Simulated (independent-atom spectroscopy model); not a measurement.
**EuGa₄: microprobe k-ratios**

Material: EuGa₄, density 6.833 g/cm³ (from a cell in the Crystallography Open Database). Simulated microprobe data: single-scattering Monte Carlo (8000 tracks, Dirac elastic cross sections, Joy-Luo stopping), k-ratios against notional pure-element standards, absorption on the way out, no fluorescence or Coster-Kronig feeding. H to Be give no line.

Input settings:

```yaml
task: "epma"
elements: ["Eu", "Ga"]
counts: [1, 4]
density: 6.833   # g/cm^3
beam_energy: 15.0   # keV
take_off_angle: 40   # deg
```

Beam 15 keV at normal incidence, take-off angle 40°.

| line | mass share (%) | k-ratio | k / mass fraction | escaping fraction | mean depth (nm) |
| --- | --- | --- | --- | --- | --- |
| Eu Lα | 35.3 | 0.324 | 0.92 | 0.96 | 190 |
| Ga Lα | 64.7 | 0.647 | 1.00 | 0.67 | 270 |

Run: 0.44 s of CPU time on 1 thread of Intel(R) Xeon(R) Processor @ 2.60GHz (shared host), peak memory 0.87 GiB. The time includes the standards where they had not yet been cached.
